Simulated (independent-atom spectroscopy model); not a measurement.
# Angle-resolved photoemission from 2 nm BN on Si

Model calculation of the angle-resolved photoelectron peak ratio of a uniform film on a substrate, with effective attenuation lengths from TPP-2M inelastic mean free paths (nominal band gaps) corrected for elastic scattering by the single-scattering albedo, Dirac-Hartree-Slater cross sections, magic-angle geometry in the dipole approximation. Angles are from the surface normal. Film BN (1.95 g/cm³) on Si (2.33 g/cm³), photon energy 1486.7 eV, peaks N 1s (film) and Si 2s (substrate).

Attenuation lengths: 2.88 nm for the film peak in the film, 3.43 nm for the substrate peak in the film and 2.75 nm in the substrate.

The ratio is R = R∞·[1 − exp(−d/(L_f cos θ))]/exp(−d/(L_s cos θ)), with L_f and L_s the first two lengths and R∞ = 1.863 the ratio of the bulk signals, which holds the third.

```tsv
emission angle (°)	film/substrate ratio
0	1.67
10	1.71
20	1.81
30	2.02
40	2.38
45	2.66
50	3.05
55	3.62
```
